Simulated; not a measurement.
NaZnSb:
```yaml
crystal:
  lattice:
    - [4.47092, 0.00000, 0.00000]
    - [0.00000, 4.47092, 0.00000]
    - [0.00000, 0.00000, 7.50007]
  atoms:
    - { symbol: Na, position: [0.00000, 0.50000, 0.34261] }
    - { symbol: Na, position: [0.50000, 0.00000, 0.65739] }
    - { symbol: Zn, position: [0.50000, 0.50000, 0.00000] }
    - { symbol: Zn, position: [0.00000, 0.00000, 0.00000] }
    - { symbol: Sb, position: [0.50000, 0.00000, 0.22315] }
    - { symbol: Sb, position: [0.00000, 0.50000, 0.77685] }
```

Relaxed with PBE. Special points in fractions of this cell's reciprocal vectors: Γ (0.000, 0.000, 0.000); X (0.000, 0.500, 0.000); M (0.500, 0.500, 0.000); Z (0.000, 0.000, 0.500); R (0.000, 0.500, 0.500); A (0.500, 0.500, 0.500).

### Question
List the band energies nearest the Fermi level at these points for plane-wave PAW PBE with spin–orbit coupling.

### Answer
In eV from the Fermi level; about four levels below and three above (degenerate sets whole), none deeper than 8.9 eV; points with the same levels are listed once.

```json
[
 {"k": "Γ", "below": "-0.61 -0.61 -0.06 -0.06", "above": "0.16 0.16 0.67 0.67"},
 {"k": "X", "below": "-0.78 -0.78 -0.78 -0.78", "above": "1.47 1.47 1.47 1.47"},
 {"k": "M", "below": "-2.44 -2.44 -2.44 -2.44", "above": "0.76 0.76 0.76 0.76"},
 {"k": "Z", "below": "-0.51 -0.51 -0.12 -0.12", "above": "1.31 1.31 2.41 2.41"},
 {"k": "R", "below": "-0.73 -0.73 -0.73 -0.73", "above": "0.55 0.55 0.55 0.55"},
 {"k": "A", "below": "-2.66 -2.66 -2.66 -2.66", "above": "2.26 2.26 2.26 2.26"}
]
```

Space group P4/nmm. The workflow started from a Materials Project entry (that database holds measured and hypothetical structures alike); the Crystallography Open Database files this formula in space group No. 129, but the cells were not matched. Whether it is the stable phase at ambient conditions was not checked. Symmetry was held in the PBE relaxation; of distortions, only those at the zone centre were tested.

Potentials: the later of the program's two PAW sets.
